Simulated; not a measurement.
Be4H in space group P-3m1 (No. 164; Be on 2d, Be on 2d, H on 1b) at seven volumes, DFT-LDA with PAW potentials, shape and atoms relaxed at each. One row is withheld.

```tsv
V (Å³/atom)	P (GPa)
6.293	13.22
6.500	?
6.708	3.85
6.915	0.00
7.123	-3.39
7.330	-6.37
7.537	-8.99
```

### Question
Fit the shown pressures and predict the withheld one.

### Answer
Third-order Birch–Murnaghan: P = (3/2)B₀(x^(7/2) − x^(5/2))[1 + (3/4)(B′ − 4)(x − 1)] with x = (V₀/V)^(2/3). Least squares on the six rows gives V₀ = 6.915 Å³/atom, B₀ = 120.4 GPa, B′ = 3.27. At V = 6.500, x = 1.0421 and P = 8.24 GPa. The run itself gave 8.23 GPa.

The start of the workflow was typed in or built on a structure type; neither database checked (COD, Materials Project) lists it. It is a hypothetical cell. The cell was relaxed with LDA under the symmetry of its start. At this level the phase is dynamically unstable (imaginary phonons). Its formation energy is also positive at this level.

Potentials: the earlier of the program's two PAW sets. The files were generated under PBE; for other functionals the program regenerates the frozen cores, and for LDA and PBEsol the local potential too.
